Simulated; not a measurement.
An unnamed-code run. Input:

Unnamed-code input:
```yaml
crystal:
  lattice:
    - [10.197198686, 0.0, 0.0]
    - [0.0, 3.6420374323, 0.0]
    - [0.0, 0.0, 4.0887039518]
  atoms:
    - { symbol: Ge, position: [0.1187642567, 0.25, 0.119050841] }
    - { symbol: Ge, position: [0.3812357433, 0.75, 0.619050841] }
    - { symbol: Ge, position: [0.8812357433, 0.75, 0.880949159] }
    - { symbol: Ge, position: [0.6187642567, 0.25, 0.380949159] }
    - { symbol: S, position: [0.8528983108, 0.25, 0.4931396748] }
    - { symbol: S, position: [0.6471016892, 0.75, 0.9931396748] }
    - { symbol: S, position: [0.1471016892, 0.75, 0.5068603252] }
    - { symbol: S, position: [0.3528983108, 0.25, 0.0068603252] }
kpoints:
  mp_grid: { grid: [3, 8, 7] }
basis: { xc_grid: 2 }
hamiltonian:
  xc: lda
  pseudopotentials: { kind: paw }
scf:
  occupations: { method: gaussian, width: 0.01 }
relax:
  f_tol: 0.002
  max_steps: 60
  cell: { stress_tol: 0.015 }
output: { eigenvalues: true }
```

Output (shortened):

```
Relaxation: its limit of steps is 60 (relax.max_steps)
Pseudopotentials: kind: paw
Pseudopotential: Ge, paw, valence charge 14
Pseudopotential: S, paw, valence charge 6
Functional definition: SPW92
Crystal: 8 atoms, lattice volume = 151.849 Å³
Basis set: ecut = 420 eV, 2947 PW (Γ), exchange–correlation on 144×50×60 points (8 copies of the dense FFT grid, shifted against one another)
Bands: 48, of which v1, the nominal top of the filled ones, is band 40 counted from 1 (39 counted from 0)
Symmetry: 8 space group operations
Space group: Pnma (ITA 62), of the structure as read, at distance tolerance 5.3e-5 Å
k-points: 40 of 168
PAW frozen core: Ge, regenerated for the run's functional, and the local potential with it
PAW frozen core: S, regenerated for the run's functional, and the local potential with it
Initial wavefunctions: pseudopotential atomic-orbital guess
Eigensolver: davidson
Functional: x = slater, c = lda
all-band conjugate gradients solve this SCF's bands
SCF 1 converged in 7 iterations: F = -20343.418911 eV  dr2 = 4.43e-9
relax step   1: F+E_penalty+E_count = -20343.41891107 eV  Δ(F+E_penalty+E_count) = +0.000e0 eV  max|allowed force component| = 6.474e-3 eV/Å  Δτ_max = 0.0000 Å  P = +0.028 GPa  Ω = 151.849 Å³  (7 SCF iters, dr2 threshold 1.00e-7 eV, accepted)
density extrapolation: transplant  |δρ|_rms = 2.319e-2 e/Å³  SAD shift = 2.788e-2 e/Å³
Crystal: 8 atoms, lattice volume = 151.790 Å³
Initial density: handed on by an earlier stage of this run
Initial wavefunctions: those handed on with the density
SCF 2 converged in 5 iterations: F = -20343.418911 eV  dr2 = 5.05e-9
relax step   2: F+E_penalty+E_count = -20343.41891121 eV  Δ(F+E_penalty+E_count) = -1.445e-7 eV  max|allowed force component| = 5.112e-3 eV/Å  Δτ_max = 0.0041 Å  P = +0.010 GPa  Ω = 151.790 Å³  energy of the carried Pulay correction = +8.849e-6 eV  (5 SCF …
density extrapolation: transplant  |δρ|_rms = 2.319e-2 e/Å³  SAD shift = 1.929e-2 e/Å³
Crystal: 8 atoms, lattice volume = 151.840 Å³
SCF 3 converged in 7 iterations: F = -20343.418938 eV  dr2 = 4.69e-12
relax step   3: F+E_penalty+E_count = -20343.41893812 eV  Δ(F+E_penalty+E_count) = -2.706e-5 eV  max|allowed force component| = 1.394e-3 eV/Å  Δτ_max = 0.0014 Å  P = +0.009 GPa  Ω = 151.840 Å³  energy of the carried Pulay correction = +1.296e-6 eV  (7 SCF iters, accepted)
Crystal: 8 atoms, lattice volume = 151.840 Å³
Initial wavefunctions: pseudopotential atomic-orbital guess (no wavefunctions were taken with the density)
SCF 4 converged in 6 iterations: F = -20343.418936 eV  dr2 = 4.83e-13
relax step   4: F+E_penalty+E_count = -20343.41893553 eV  Δ(F+E_penalty+E_count) = +2.589e-6 eV  max|allowed force component| = 1.393e-3 eV/Å  Δτ_max = 0.0000 Å  P = +0.009 GPa  Ω = 151.840 Å³  stress off target by 1.21e-2 GPa  SCF on the basis re-selected at …
SCF converged after 6 iterations
Stability not checked: this state was not tested for a lower state beside it, because too few of the mixer's solves of this state at the end of the SCF gave a …
Free energy (F): -20343.418936 eV
Harris-Foulkes:  -20343.418936 eV  (|F-HF|=7.28e-12)
Internal energy: -20343.418936 eV  (E = F + TS)
E sigma→0 (E₀):  -20343.418936 eV
Fermi energy:    8.824222 eV
--- Per-component energies (eV) ---
  E_band       = -547.180798
  E_kinetic    = 872.661302
  E_local      = -9940.913411  (includes V_loc(G=0)·N_el)
  E_nonlocal   = 1788.779423
  E_hartree    = 4300.257709
  E_xc         = -687.587248
  E_vxc        = -613.072268  (∫ρ·V_xc dr)
  E_paw        = -10021.723163  (= ΣΔE_a)
  E_vpaw       = -1255.152516  (= ΣTr[D̂ρ^β])
  E_aug_tail   = 0.001198  (compensation charges beyond the density's cutoff)
  E_ewald      = -6663.140842
  E_core_change = 8.246095  (= ΣΔE_core)
  E_smearing   =  0.000000  (= −TS)
  E_closure    = 0.000000  (closes the sum)
  Σ components = -20343.418936   (vs F -20343.418936, Δ=0.00e0)
--- Forces (eV/Å), atoms counted from 1 ---
  atom   1  Ge    -0.00047877     0.00000000    -0.00128077
  atom   2  Ge     0.00047877     0.00000000    -0.00128077
  atom   3  Ge     0.00047877     0.00000000     0.00128077
  atom   4  Ge    -0.00047877     0.00000000     0.00128077
  atom   5  S     -0.00121959     0.00000000    -0.00139267
  atom   6  S      0.00121959     0.00000000    -0.00139267
  atom   7  S      0.00121959     0.00000000     0.00139267
  atom   8  S     -0.00121959     0.00000000     0.00139267
  max |Σ_I F_I| component: 0.00e0 eV/Å
--- Stress (GPa, compression-positive) ---
        0.002242       0.000000       0.000000
        0.000000       0.012111       0.000000
        0.000000       0.000000       0.011736
  P = ⅓ Tr σ = 0.0087 GPa (0.087 kbar)
  The stress holds the Pulay correction. Without it, at fixed plane waves, as pw.x and ABINIT print it: P = -0.0156 GPa
  The stress includes an estimate of the error left by incomplete SCF convergence (largest component 0.0000 GPa).
--- Band table (eV; the first three rows and the last of 40) ---
  k-point 0: bands = ["-16.1640", "-16.1566", "-16.1544", "-16.1502", "-16.1495", "-16.1477", "-16.1469", "-16.1448", "-16.1255", "-16.1238", "-16.1237", "-16.1189", "-16.1169", "-16.1165", "-16.0969", "-16.0944", "-16.0942", "-16.0907", "-16.0889", …
  k-point 1: bands = ["-16.1634", "-16.1563", "-16.1547", "-16.1506", "-16.1498", "-16.1484", "-16.1469", "-16.1450", "-16.1245", "-16.1235", "-16.1225", "-16.1192", "-16.1170", "-16.1158", "-16.0970", "-16.0940", "-16.0940", "-16.0914", "-16.0892", …
  k-point 2: bands = ["-16.1617", "-16.1556", "-16.1553", "-16.1514", "-16.1506", "-16.1499", "-16.1469", "-16.1455", "-16.1230", "-16.1219", "-16.1199", "-16.1194", "-16.1169", "-16.1148", "-16.0970", "-16.0932", "-16.0931", "-16.0930", "-16.0899", …
  k-point 39: bands = ["-16.1614", "-16.1614", "-16.1600", "-16.1600", "-16.1425", "-16.1425", "-16.1411", "-16.1411", "-16.1243", "-16.1243", "-16.1227", "-16.1227", "-16.1087", "-16.1087", "-16.1057", "-16.1057", "-16.0870", "-16.0870", "-16.0851", …
  band table: 48 of 48 bands, residual norms ≤ 1.0e-3 eV
--- Relaxed structure (3 steps of the walk, 2 accepted, 1 SCFs on fresh bases) ---
  F+E_penalty+E_count = -20343.41893553 eV   max|allowed force component| = 1.393e-3 eV/Å   (the final SCF, on the basis selected at the relaxed cell)
to start a new deck from the relaxed geometry:
  cell:  # Å, volume = 151.8401 Å³
    - [10.192551999326868, 0.0, 0.0]
    - [0.0, 3.6421020022164354, 0.0]
    - [0.0, 0.0, 4.09026535795709]
  atoms:
    - { symbol: Ge, position: [0.11868524397846411, 0.25, 0.11877959212819827] }
    - { symbol: Ge, position: [0.38131475602153586, 0.7499999999999999, 0.6187795921281983] }
    - { symbol: Ge, position: [0.8813147560215358, 0.7499999999999999, 0.8812204078718017] }
    - { symbol: Ge, position: [0.618685243978464, 0.25, 0.3812204078718017] }
    - { symbol: S, position: [0.8529287332704844, 0.25, 0.4933973169990108] }
    - { symbol: S, position: [0.6470712667295155, 0.7499999999999999, 0.9933973169990108] }
    - { symbol: S, position: [0.14707126672951548, 0.7499999999999999, 0.5066026830009892] }
    - { symbol: S, position: [0.35292873327048446, 0.25, 0.006602683000989144] }
```

Cost: around 50 core-seconds (rough) on shared cores.

The cell was relaxed with LDA under the symmetry of its start. A crystal of weakly bound layers computed without a dispersion correction: the cell and the soft elastic constants depend strongly on that. Scalar-relativistic: spin–orbit coupling is off unless named, which matters more the heavier the elements.

Potentials: the later of the program's two PAW sets.

The unnamed code is a plane-wave DFT program.
